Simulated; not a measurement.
# YSi2: computed property card

YSi₂:
```cif
data_Si8Y4
_chemical_formula_sum 'Y4 Si8'
_space_group_name_H-M_alt 'Fm-3m'
_space_group_IT_number 225
_space_group_name_Hall '-F 4 2 3'
_cell_length_a 6.60144
_cell_length_b 6.60144
_cell_length_c 6.60144
_cell_angle_alpha 90.000
_cell_angle_beta 90.000
_cell_angle_gamma 90.000
loop_
_atom_site_label
_atom_site_type_symbol
_atom_site_symmetry_multiplicity
_atom_site_Wyckoff_symbol
_atom_site_fract_x
_atom_site_fract_y
_atom_site_fract_z
_atom_site_occupancy
Y1 Y 4 a 0.00000 0.00000 0.00000 1
Si1 Si 8 c 0.25000 0.25000 0.25000 1
```
(The calculation used a cell of 3 atoms; values per cell refer to that cell.)

Space group Fm-3m (No. 225), fluorite; conventional cell a = b = c = 6.601 Å, α = β = γ = 90.00°.

Method: r²SCAN in a plane-wave PAW code. The cell and atoms are relaxed at this level. Other levels are named where they apply.

### Cell and energy

```json
{
  "volume_per_atom": "23.97 Å³",
  "density": "3.35 g/cm³",
  "Formation energy from the elements (no fitted shifts)": "0.22 eV/atom"
}
```

### Electronic structure

```json
{
 "electronic_character": "metallic (no gap)",
 "Density of states at the Fermi level": "0.57 states/eV per atom (mean over ±0.08 eV)"
}
```

### Mechanics

```json
{
  "Bulk modulus (Birch–Murnaghan fit)": "56.8 GPa",
  "Pressure derivative B′": "3.6",
  "Elastic constants (relaxed ions, GPa)": "C11 = 30.7, C12 = 71.0, C44 = -27.7",
  "mechanical_stability": "unstable (C has a negative eigenvalue)"
}
```

A made-up cell: these elements were put on the sites of a structure type; neither database checked (COD, Materials Project) lists it. COD files the formula under space group No. 191, so this cell is a hypothetical model. It is no ambient phase at this level: it lies above the elements in energy and is unstable to shear. Symmetry was held in the r²SCAN relaxation. The run is not spin-polarised. As this level gives no gap, shear constants depend on the k-mesh and smearing (Fermi–Dirac, 0.1 eV here). The references are the lowest solids computed at this level, not always the standard phases. Spin–orbit coupling is left out wherever it is not named.

Potentials: the later of the program's two PAW sets.
